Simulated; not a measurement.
SiC (wurtzite), relaxed with LDA (plane waves, PAW): a = b = 3.056 Å, c = 5.016 Å, α = β = 90.00°, γ = 120.00°.

| Property | Result |
|---|---|
| gap (eV) | 2.13 |
| ΔH_f (eV/atom) | -0.28 |
| B₀ by P(V) fit (GPa) | 231 |
| K_Hill (GPa) | 231 |
| G_Hill (GPa) | 191 |
| ε∞ | 7.01 |
| ε0 | 10.5 |
| highest Γ mode, no LO–TO term (cm⁻¹) | 841 |
| electron conductivity mass (mₑ) | 0.35 |
| Θ_D (K) | 1150 |

Problem. The same phase is relaxed and computed with r²SCAN in the same code. What are the cell and these values now?

Solution. a = 3.0755 Å, b = 3.0755 Å, c = 5.0487 Å, α = 90.00°, β = 90.00°, γ = 120.00°.

- gap (eV) = 2.65
- ΔH_f (eV/atom) = -0.29
- B₀ by P(V) fit (GPa) = 228
- K_Hill (GPa) = 228
- G_Hill (GPa) = 201
- ε∞ = 6.59
- ε0 = 10.0
- highest Γ mode, no LO–TO term (cm⁻¹) = 846
- electron conductivity mass (mₑ) = 0.35
- Θ_D (K) = 1190

All cells were relaxed under the symmetry of their starts (and spin orders); stability against distortions was not tested throughout.

Potentials: the earlier of the program's two PAW sets. The files were generated under PBE; for other functionals the program regenerates the frozen cores, and for LDA and PBEsol the local potential too.

The program is a plane-wave DFT code.

Formation energies count from the lowest solids of the elements computed at the same level, not from gases.
